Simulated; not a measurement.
Computed properties of B$_{2}$O$_{3}$

B2O3:
```
B2O3
1.0
    4.34269     0.00000     0.00000
   -2.17135     3.76088     0.00000
    0.00000     0.00000     8.38895
B O
6 9
Cartesian
  2.03688   2.26646   6.50410
  1.36144   0.63076   0.91147
  3.11572   0.86366   3.70778
  0.94438   2.89722   1.88485
 -0.13447   1.49442   7.47748
 -0.80990   3.13013   4.68116
 -0.56096   2.05244   3.87574
  0.67436   2.24885   6.67206
 -0.11339   3.22047   1.07943
  2.05795   0.54041   4.51320
  1.61038   1.70844   1.71689
  2.84570   1.51203   7.30952
 -1.82427   3.15973   5.59263
  0.34708   0.60115   0.00000
  3.64854   0.00000   2.79632
```

Space group P3_121 (No. 152); conventional cell a = 4.3427 Å, b = 4.3427 Å, c = 8.3889 Å, α = 90.00°, β = 90.00°, γ = 120.00°.

Method: plane-wave PAW r²SCAN. The cell and atoms are relaxed at this level. Other levels are named where they apply.

**Cell and energy**

```json
{
  "volume_per_atom": "9.13 Å³",
  "density": "2.53 g/cm³",
  "Formation energy from the elements (no fitted shifts)": "-2521 meV/atom"
}
```

**Electronic structure**

```json
{
  "band_gap": "7.35 eV (indirect)",
  "valence_band_maximum": "off the standard path, at k = (-0.115, 0.448, 0.427) in fractions of the reciprocal vectors",
  "conduction_band_minimum": "at A",
  "smallest_direct_gap_on_the_standard_path": "7.59 eV",
  "hole_effective_mass": "2.1, 3.4, 29 mₑ (principal values)",
  "HSE06 gap on the r²SCAN cell": "8.47 eV"
}
```

**Mechanics**

```json
{
 "Bulk modulus (Birch–Murnaghan fit)": "42.5 GPa",
 "Pressure derivative B′": "8.0",
 "Elastic constants (relaxed ions, GPa)": "C11 = 173, C12 = 45.9, C13 = 11.0, C14 = -13.8, C33 = 58.6, C44 = 47.5",
 "mechanical_stability": "stable (all eigenvalues of C positive)",
 "hill_bulk_and_shear_moduli": "51.5 and 50.4 GPa",
 "Young's modulus": "114 GPa",
 "Poisson's ratio": "0.13",
 "debye_temperature_from_the_elastic_constants": "697 K",
 "Piezoelectric stress constants (proper, relaxed ions, C/m²)": "e11 = -0.20, e12 = e26 = 0.20, e14 = 0.09, e25 = -0.09"
}
```

**Dielectric response**

```json
{
  "Electronic dielectric constant ε∞ (DFPT)": "2.71 (xx = yy), 2.65 (zz)",
  "Static dielectric constant ε0 (ions relaxed, cell fixed)": "4.94 (xx = yy), 4.76 (zz)",
  "Born charges (a third of the trace)": "B +2.47, O -1.65 to -1.64 e"
}
```

**Phonons**

```json
{
 "Highest zone-centre frequency (without LO–TO term)": "1477 cm⁻¹",
 "zone_centre_stability": "no imaginary mode at Γ",
 "dynamical_stability_on_the_path": "stable (no imaginary branch)",
 "zero_point_energy": "133.0 meV/atom",
 "Vibrational entropy at 300 K": "10.9 J/(K·mol of atoms)"
}
```

**Charges**

```json
{
  "bader_charges": "B +2.45, O -1.64 to -1.63 e"
}
```

The workflow started from a Materials Project entry (that database holds measured and hypothetical structures alike); the Crystallography Open Database files this formula in space group No. 152, but the cells were not matched. Whether it is the stable phase at ambient conditions was not checked. The r²SCAN relaxation kept the symmetry of its start. Signs of piezoelectric constants follow the polarity of the cell as given. The references are the lowest solids computed at this level, not always the standard phases (solids in place of the gases).

Potentials: the earlier of the program's two PAW sets.
